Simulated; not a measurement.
One crystal and one scan (scan of one atom of the cell) at two levels, PBE (plane waves to 420 eV, PAW, scalar-relativistic) and r2SCAN (plane waves to 500 eV, PAW, scalar-relativistic), each from its own relaxed cell and on its own mesh. The cell shown is that of PBE.

CoPtO₂ (delafossite type, space group R-3m)

```
CELL_PARAMETERS angstrom
      1.42684     0.82379     5.96805
     -1.42684     0.82379     5.96805
      0.00000    -1.64757     5.96805
ATOMIC_POSITIONS crystal
  Pt 0.00000 0.00000 0.00000
  Co 0.50000 0.50000 0.50000
  O  0.11235 0.11235 0.11235
  O  0.88765 0.88765 0.88765
```

In each cell atom 3 (O, nearest neighbour Co at 1.913 Å; its periodic images, 2.9 Å or more away, move with it) moves by s·(0.707, 0.707, 0.000) (along Cartesian [110]), the rest being held.

E stands for the smeared free energy. CoPtO2 is run without spin polarisation and with no Hubbard U. CoPtO2 was placed on the delafossite prototype; in this space group it isn't among the measured cells at hand, so whether it has been observed is unchecked. CoPtO2 was relaxed with its symmetry unable to fall. Spin-orbit coupling is left out, though Pt is heavy. (PBE) On this mesh the relaxed cell isn't quite at rest: it carries a pressure of -0.2 GPa (compression positive) at the zero of the scan. (r2SCAN) On this mesh the relaxed cell isn't quite at rest: it carries a pressure of -0.1 GPa (compression positive) at the zero of the scan. With partly filled bands, energies and forces of such displacements shift with the k mesh and the smearing. Percentages come from the unrounded values. Both scans cover s from -0.570 to 0.570 Å.

Results of PBE:

```
Item                                                                                                                      Result
----------------------------------------------------------------  --------------------------------------------------------------
Lattice constant a (Å)                                                                                                     2.854
Lattice constant c (Å)                                                                                                     17.90
Relaxed volume (Å³/atom)                                                                                                   10.52
Energy at s = 0.570 Å (meV/cell)                                                                                            1701
Force along the line at s = -0.570 Å (eV/Å)                                                                                11.89
Force constant k = d²E/ds² at s = 0 (finite differences) (eV/Å²)                                                           15.93
Symmetry of the curve                                                        not even: the negative side lies higher at ±0.570 Å
Shape of the curve                                                a single well with its minimum at or next to zero displacement
```

Question: Estimate the r2SCAN values.

Answer: 
```csv
quantity,r2SCAN,PBE − r2SCAN
Lattice constant a (Å),2.822,+0.032 (+1.1 %)
Lattice constant c (Å),17.80,+0.10 (+0.6 %)
Relaxed volume (Å³/atom),10.23,+0.29 (+2.9 %)
Energy at s = 0.570 Å (meV/cell),2018,-317 (-16 %)
Force along the line at s = -0.570 Å (eV/Å),14.38,-2.49 (-17 %)
Force constant k = d²E/ds² at s = 0 (finite differences) (eV/Å²),18.13,-2.20 (-12 %)
```

PBE gives the higher value for: lattice constant a; lattice constant c; relaxed volume. PBE gives the lower value for: energy at s = 0.570 Å; force along the line at s = -0.570 Å; force constant k = d²E/ds² at s = 0. Both give the same symmetry of the curve: not even: the negative side lies higher at ±0.570 Å.

(For displaced atoms, the force is minus the slope of the energy, and its curvature is a force constant, which sets phonon frequencies.)
